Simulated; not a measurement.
A starting guess for MgF$_{2}$:

```xyz
6
Lattice="4.6213 0.0000 0.0000 0.0000 4.6213 0.0000 0.0000 0.0000 3.0159" Properties=species:S:1:pos:R:3 pbc="T T T"
Mg     0.0000     0.0000     0.0000
Mg     2.3106     2.3106     1.5079
F      1.3993     1.3993     0.0000
F      0.9113     3.7100     1.5079
F      3.2220     3.2220     0.0000
F      3.7100     0.9113     1.5079
```

Task: What pressure and largest force component does LDA (plane waves, PAW) find here?

Result: -3.1 GPa and 0.03 eV/Å.

Task: Cell and atoms are relaxed under the start's symmetry. What changes?

Result: The volume shrinks by 2.9 % and the energy changes by -3 meV/atom; space group P4_2/mnm. Structure at the end of this first relaxation, on a coarse k-mesh:
```xyz
6
Lattice="4.5558 0.0000 0.0000 0.0000 4.5558 0.0000 0.0000 0.0000 3.0119" Properties=species:S:1:pos:R:3 pbc="T T T"
Mg     0.0000     0.0000     0.0000
Mg     2.2779     2.2779     1.5059
F      1.3805     1.3805     0.0000
F      0.8974     3.6584     1.5059
F      3.1753     3.1753     0.0000
F      3.6584     0.8974     1.5059
```

The cell was relaxed with LDA under the symmetry of its start.

Potentials: the later of the program's two PAW sets.
